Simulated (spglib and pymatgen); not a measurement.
Simulated powder pattern, Co Kα, λ = 1.79026 Å (kinematic, ideal powder, no thermal factors, no anomalous dispersion; the 14 strongest lines at most, above 1 %, up to 2θ = 90°):

```tsv
2θ (°)	I/Imax (%)
30.08	48
30.96	100
38.52	72
49.63	49
53.98	42
55.61	24
62.54	3.6
64.52	22
65.02	28
75.90	8.8
81.20	26
82.55	7.5
87.17	13
88.51	6.5
```

To which candidate does the pattern belong?
(A) ZnO, P6₃mc (No. 186), a = b = 3.2373 Å, c = 5.2221 Å, α = β = 90.00°, γ = 120.00°
(B) NiO, Fm-3m (No. 225), a = b = c = 4.1863 Å, α = β = γ = 90.00°
(C) BaO2, I4/mmm (No. 139), a = b = 3.8380 Å, c = 6.8982 Å, α = β = γ = 90.00°
(D) BaSi2, P-3m1 (No. 164), a = b = 4.0620 Å, c = 5.4091 Å, α = β = 90.00°, γ = 120.00°

C, BaO2, I4/mmm (No. 139), a = b = 3.8380 Å, c = 6.8982 Å, α = β = γ = 90.00°

Other candidates: ZnO, DFT-relaxed, Materials Project mp-2133; BaSi2, DFT-relaxed, Materials Project mp-7655; NiO, DFT-relaxed, Materials Project mp-19009.

Coordinates from mp-1105 of the Materials Project (computed, not measured). (spglib and pymatgen; tolerance 0.01 Å.)
